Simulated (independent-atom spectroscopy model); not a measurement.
## Electron-excited X-ray lines of Li₂Ni₂SbO₆

Material: Li₂Ni₂SbO₆, density 4.878 g/cm³ (from a DFT-relaxed cell). Calculated thin-foil intensities (RBEB ionisation, xraylib yields and rates) for an ideal detector. Only a fixed set of main lines is modelled (Kα, Kβ; from Sc Lℓ, Lη, Lα, Lβ1-4,6,15, Lγ1-3; from Gd Mα and Mβ, which are rough), and Siegbahn partners within 80 eV are merged at their weighted mean. Lines under 0.5 % are left out.

Conditions: 120 keV beam, spectrum up to 20 keV.

```
energy (keV)  assignment  relative intensity
       0.525     O Kα1,2               100.0
       0.743       Ni Lℓ                 4.4
       0.760       Ni Lη                 1.1
       0.851    Ni Lα1,2                58.6
       0.868      Ni Lβ1                16.1
       0.940    Ni Lβ3,4                 3.1
       3.188       Sb Lℓ                 1.2
       3.604    Sb Lα1,2                32.6
       3.844      Sb Lβ1                14.2
       3.915    Sb Lβ3,4                 5.4
       4.101   Sb Lβ2,15                 4.1
       4.349      Sb Lγ1                 1.8
       4.600    Sb Lγ2,3                 1.1
       7.472    Ni Kα1,2                57.3
       8.265    Ni Kβ1,3                 7.8
```

**Question.** How do the shares of the listed intensity compare with the atomic fractions?

**Answer.** Ni: 48.0 % of the intensity, 18.2 % of the atoms; O: 32.4 % of the intensity, 54.5 % of the atoms; Sb: 19.6 % of the intensity, 9.1 % of the atoms. Ionisation cross sections and fluorescence yields differ from line to line. No peak is listed for Li (not excited, outside the range or under the cut).
